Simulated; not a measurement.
C in space group Im-3m (No. 229; C on 16f) at seven volumes, r²SCAN (plane waves, PAW), atoms relaxed at each in a fixed cubic cell. One row is withheld.

```tsv
V (Å³/atom)	P (GPa)
6.522	36.19
6.737	22.35
6.952	10.36
7.167	-0.03
7.382	-9.03
7.597	-16.81
7.812	?
```

### Question
Fit the shown pressures and predict the withheld one.

### Answer
P = (3/2)B₀(x^(7/2) − x^(5/2))[1 + (3/4)(B′ − 4)(x − 1)] with x = (V₀/V)^(2/3). Least squares on the six rows gives V₀ = 7.167 Å³/atom, B₀ = 322 GPa, B′ = 3.76. At V = 7.812, x = 0.9442 and P = -23.59 GPa. The run itself gave -23.54 GPa.

The start of the workflow was typed in or built on a structure type; neither database checked (COD, Materials Project) lists it. It is not the phase usual at ambient conditions (space group No. 194, 227). Symmetry was held in the r²SCAN relaxation; its stability against distortions is not shown here.

Potentials: the later of the program's two PAW sets.
